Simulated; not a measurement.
The elements of this relaxed trial crystal are hidden behind letters.

```
lattice vectors (Å)
   4.4648    0.0000    0.0000
   0.0000    4.4648    0.0000
   0.0000    0.0000    4.4648
fractional positions
X 0.0000 0.0000 0.0000
Z 0.5000 0.5000 0.5000
Q 0.0000 0.5000 0.5000
Q 0.5000 0.0000 0.5000
Q 0.5000 0.5000 0.0000
Q 0.5000 0.0000 0.0000
Q 0.0000 0.5000 0.0000
Q 0.0000 0.0000 0.5000
```

Level of theory: DFT PBE, scalar-relativistic, plane waves, PAW. Cutoff 420 eV, Γ-centred 8×8×8 mesh (8-atom cell), Gaussian smearing of 0.10 eV, collinear spin.

```
Space group                              : Pm-3m (No. 221)
Conventional cell                        : a = 4.465 Å
Volume per atom                          : 11.13 Å³
Density                                  : 5.33 g/cm³
Formation energy                         : −0.81 eV/atom
Gap on the 8×8×8 mesh of the 8-atom cell : 0 eV (a metal)
Net moment per atom                      : 0.23 μB
```

Energies are uncorrected and count from the elements' standard states at the same level.

Q: X is a d-block element of period 4, Z is a d-block element of period 5 and Q is a p-block element of period 2. Which elements are they?

A: X = Zn, Z = Pd, Q = F, so the formula is ZnPdF6. Density times volume gives a mean mass of 5.33 × 11.13/1.6605 = 35.7 u per atom, and this set has 35.7 u. Around Zn lie 6 F at 2.23 Å; Pd is surrounded by 6 F at 2.23 Å; around F on its first site lie 2 Pd at 2.23 Å and 4 F at 2.23 Å; 1 more site not described. Other sets within the hints have nearly the same mass, so mass alone doesn't settle it; this one was computed.

Another magnetic order may lie lower. A structure relaxed within its symmetry needn't be a true minimum.

Wall-clock times with 8 atoms in the input, where recorded: PBE single point, 9.6 s; PBE cell relaxation (2 runs), 40 to 97 s each. They ran on one thread of Arm Neoverse V2. Launch command: `dft run input.yaml --threads 1 --pin off --max-ram 2048MiB --backend cpu --events-out ev --progress --plain --runs-dir out`. The times give a sense of scale, and aren't a controlled comparison. The hosts were shared, and the program was a development build.
